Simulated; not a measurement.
This is a hypothetical hcp form of Li, reached from a generated start. Known forms of Li include space group No. 229.

Phonons of a relaxed structure of Li by density-functional perturbation theory (low response-accuracy setting, no LO–TO term) at Γ and zone-boundary points with q components 0 or ½ of the primitive reciprocal vectors. Computed with r2SCAN (plane waves to 500 eV, PAW, scalar-relativistic). Γ-centred k-mesh 14×14×8, Fermi–Dirac smearing 0.05 eV. The values are rounded to 5 cm⁻¹; in metals and narrow-gap cells they move by 10 % and more with mesh and smearing.

```
Li
1.0
    3.09030     0.00000     0.00000
   -1.54515     2.67628     0.00000
    0.00000     0.00000     5.07276
Li
2
Direct
  0.66667   0.33333   0.75000
  0.33333   0.66667   0.25000
```

Space group P6₃/mmc (No. 194), hcp (Mg type).

Q: Are there soft modes? Where, and how strong?

A: No instability shows at these points (nothing beyond 15i cm⁻¹, the threshold used here). Other wavevectors were not sampled, so this does not prove stability.

Q: Give the phonon wavenumbers.

A: 
| q | wavenumbers (cm⁻¹; i marks imaginary) |
|---|---|
| Γ | 0 (×3), 120 (×2), 320 |
| M (½, 0, 0) | 130, 180, 240, 300, 310, 320 |
| A (0, 0, ½) | 85 (×4), 230 (×2) |
| L (½, 0, ½) | 175 (×2), 185 (×2), 330 (×2) |

No spin polarisation in the result.
